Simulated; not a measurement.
# Which starts lead to the lowest Ta4Ge3 cell?

Computed with DFT PBE, scalar-relativistic, plane waves, PAW. Each cell gets a short relaxation within its symmetry: 420 eV, a coarse mesh through Γ, smearing of 0.2 eV, at most 16 steps to 0.08 eV/Å and 0.8 GPa. No spin polarisation. Energies are free energies per atom, good to about 0.1 eV/atom between metallic cells, end volumes are rough, and groups of ends are read at 0.1 Å.

The candidates are structure types from databases with the species swapped, cells proposed by chemical analogy and random cells on Wyckoff sites, with guessed sizes.

```csv
#,made from,sites,V start (Å³/atom)
1,proposed by analogy (I4/mcm),"Ta 16k; Ge 8h, 4a",17.0
2,proposed by analogy (P-6c2),"Ta 6k, 2c; Ge 6k",16.9
3,Si3As4 cell (P-43m),Ta 4e; Ge 3d,19.1
4,Ti4H3 cell (P-42m),"Ta 4n; Ge 1a, 1c, 1d",17.3
5,random sites (P6/mmm),"Ta 3f, 1b; Ge 2e, 1a",19.2
6,Hf4Al3 cell (P6/mmm),"Ta 2e, 2d; Ge 3f",18.9
7,random sites (Pm-3m),"Ta 1a, 3d; Ge 3c",17.7
8,random sites (P4/mmm),"Ta 4i; Ge 2g, 1c",20.1
9,Zr3S4 cell (Cmmm),"Ta 4h, 4i; Ge 4f, 2a",16.9
10,random sites (Im-3m),Ta 8c; Ge 6b,21.3
11,random sites (P4/mmm),"Ta 4i; Ge 2f, 1b",21.0
12,proposed by analogy (P6/mmm),"Ta 2e, 2d; Ge 3f",17.0
13,random sites (R3m),"Ta 9b, 3a; Ge 3a, 3a, 3a",21.8
14,random sites (I4/mmm),"Ta 8j; Ge 4c, 2a",21.0
15,random sites (R-3m),"Ta 9e, 3b; Ge 3a, 6c",18.6
16,random sites (P3m1),"Ta 1c, 3d; Ge 3d",18.8
17,random sites (I-43m),Ta 8c; Ge 6b,20.9
18,Nb3S4 cell (P-3m1),"Ta 2d, 2d; Ge 2c, 1b",15.5
19,proposed by analogy (I-43d),Ta 16c; Ge 12a,17.0
20,random sites (P6/mmm),"Ta 3g, 1b; Ge 2e, 1a",21.9
21,random sites (Pm-3m),"Ta 3c, 1a; Ge 3d",19.2
22,random sites (P6/mmm),"Ta 3f, 1a; Ge 3g",20.6
23,random sites (P4/mmm),"Ta 4k; Ge 1b, 2f",21.4
24,random sites (P6/mmm),Ta 4h; Ge 3f,20.7
25,random sites (P6/mmm),"Ta 4h; Ge 1a, 2e",18.7
26,random sites (P6/mmm),"Ta 2e, 2d; Ge 3g",19.5
27,random sites (P6/mmm),"Ta 4h; Ge 2d, 1a",17.1
```

Problem. Rank the ends, and say which starts fall together.

Solution. The lowest end has space group I-43d (No. 220) and 17.2 Å³/atom; only candidate 19 reaches it. The lowest start before relaxing, candidate 19, is that one. 2 other ends lie within 0.1 eV/atom of it, so the top isn't resolved yet.

```tsv
#	E start (eV/atom)	E end (eV/atom)	end group	V end (Å³/atom)	finished	same end as
19	0.05	0.00	I-43d	17.2	yes	-
2	0.23	0.04	P-6c2	18.0	yes	-
1	0.26	0.05	I4/mcm	18.1	yes	-
18	1.17	0.19	P-3m1	17.3	stopped early	-
16	3.78	0.33	P-6m2	18.6	yes	-
9	0.71	0.36	Cmmm	19.1	stopped early	-
12	0.38	0.37	P6/mmm	16.8	yes	-
6	0.49	0.37	P6/mmm	16.8	yes	12
17	0.60	0.40	I-43m	17.8	yes	-
10	0.65	0.41	Im-3m	17.9	yes	-
15	5.68	0.49	R-3m	18.7	stopped early	-
23	3.57	0.57	P4/mmm	17.8	stopped early	-
13	3.41	0.59	R-3m	19.3	yes	-
11	1.51	0.71	P4/mmm	20.0	yes	-
21	0.73	0.73	Pm-3m	19.3	yes	-
25	1.69	0.79	P6/mmm	21.2	yes	-
8	2.03	0.82	P4/mmm	19.9	yes	-
3	1.78	0.85	P-43m	21.8	yes	-
7	1.23	0.87	Pm-3m	21.6	yes	-
27	1.82	0.93	P6/mmm	21.5	yes	-
22	2.05	0.93	P6/mmm	21.3	yes	-
24	7.37	1.08	P6/mmm	23.4	yes	-
4	3.40	1.15	P-42m	24.0	yes	-
14	5.63	1.56	I4/mmm	25.2	yes	-
20	3.89	1.68	P6/mmm	36.2	yes	-
5	6.09	2.06	P6/mmm	35.4	yes	-
26	11.06	2.86	P6/mmm	41.7	yes	-
```

Energies count from the lowest end; groups are read at 0.1 Å. Cells stopped early, at the step cap or the time limit, are upper bounds. Ends are matched loosely, so a merged end can be a slightly distorted copy, and ends listed apart can be strained forms of one structure.

These runs have no spin–orbit coupling, which can matter for Ta. The runs shown took about 28 CPU minutes on Intel(R) Xeon(R) Processor @ 2.70GHz, a shared host. Some candidate types were left out of the draw beforehand, so a known form may be missing.
